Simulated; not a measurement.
TaRu (L1₀ or tetragonal B2, space group No. 123) at seven volumes, plane-wave PAW LDA, shape and atoms relaxed at each. One row is withheld.

```tsv
V (Å³/atom)	P (GPa)
13.804	33.34
14.259	20.42
14.714	?
15.169	0.00
15.624	-8.00
16.079	-14.82
16.534	-20.61
```

**Question.** Fit the shown pressures and predict the withheld one.

**Answer.** Third-order Birch–Murnaghan: P = (3/2)B₀(x^(7/2) − x^(5/2))[1 + (3/4)(B′ − 4)(x − 1)] with x = (V₀/V)^(2/3). Least squares on the six rows gives V₀ = 15.169 Å³/atom, B₀ = 288.3 GPa, B′ = 4.32. At V = 14.714, x = 1.0205 and P = 9.38 GPa. The run itself gave 9.40 GPa.

Space group P4/mmm (L1₀ or tetragonal B2). The workflow started from a Materials Project entry (that database holds measured and hypothetical structures alike); the Crystallography Open Database files this formula in space group No. 123, but the cells were not matched. Its standing as an ambient phase is unchecked. Symmetry was held in the LDA relaxation; whether a distortion lowers the energy is not shown. No spin polarisation was allowed. Scalar-relativistic: spin–orbit coupling is off unless named, which matters more the heavier the elements.

Potentials: the earlier of the program's two PAW sets. The files were generated under PBE; for other functionals the program regenerates the frozen cores, and for LDA and PBEsol the local potential too.
